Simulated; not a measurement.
YN:
```
CELL_PARAMETERS angstrom
      0.00000     2.45303     2.45303
      2.45303     0.00000     2.45303
      2.45303     2.45303     0.00000
ATOMIC_POSITIONS crystal
  Y  0.50000 0.50000 0.50000
  N  0.00000 0.00000 0.00000
```

Relaxed with PBE. Special points in fractions of this cell's reciprocal vectors: Γ (0.000, 0.000, 0.000); X (0.500, 0.000, 0.500); U (0.625, 0.250, 0.625); K (0.375, 0.375, 0.750); L (0.500, 0.500, 0.500); W (0.500, 0.250, 0.750).

Task: List the band energies nearest the valence-band maximum at these points for the unnamed program at the PBE with spin–orbit coupling level (PAW).

Result: In eV from the valence-band maximum; about four levels below and three above (degenerate sets whole), none deeper than 8.9 eV; points with the same levels are listed once.

```tsv
k	below	above
Γ	0.00 0.00 0.00 0.00	3.09 3.09 3.09 3.09
X	-0.46 -0.46 -0.37 -0.37	0.19 0.19 6.77 6.77
U	-1.62 -1.62 -1.31 -1.31	2.43 2.43 6.19 6.19
L	-2.24 -2.24 -2.24 -2.24	5.62 5.62 6.27 6.27
W	-1.63 -1.63 -1.50 -1.50	3.94 3.94 3.97 3.97
```

Space group Fm-3m (rock salt). The PBE relaxation kept the symmetry of its start. The run is not spin-polarised.

Potentials: the later of the program's two PAW sets.
